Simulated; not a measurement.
InSb (zinc blende), relaxed and computed with several functionals (plane waves, PAW).

```json
[
 {"functional": "r²SCAN", "a (Å)": "6.557", "ΔH_f (eV/atom)": "-0.25", "B₀ by P(V) fit (GPa)": "43.4"},
 {"functional": "PBE", "a (Å)": "6.635", "ΔH_f (eV/atom)": "-0.13", "B₀ by P(V) fit (GPa)": "36.7"},
 {"functional": "LDA", "a (Å)": "?", "ΔH_f (eV/atom)": "?", "B₀ by P(V) fit (GPa)": "?"},
 {"functional": "PBEsol", "a (Å)": "6.519", "ΔH_f (eV/atom)": "-0.08", "B₀ by P(V) fit (GPa)": "42.7"}
]
```

Q: What belongs in the gaps?

A: 
- LDA, a (Å): 6.450
- LDA, ΔH_f (eV/atom): -0.09
- LDA, B₀ by P(V) fit (GPa): 46.4

All cells were relaxed under the symmetry of their starts (and spin orders); stability against distortions was not tested throughout. Scalar-relativistic: spin–orbit coupling is off unless named, which matters more the heavier the elements.

Potentials: the earlier of the program's two PAW sets. The files were generated under PBE; for other functionals the program regenerates the frozen cores, and for LDA and PBEsol the local potential too.

The program is a plane-wave DFT code.

Formation energies count from the lowest solids of the elements computed at the same level, not from gases.
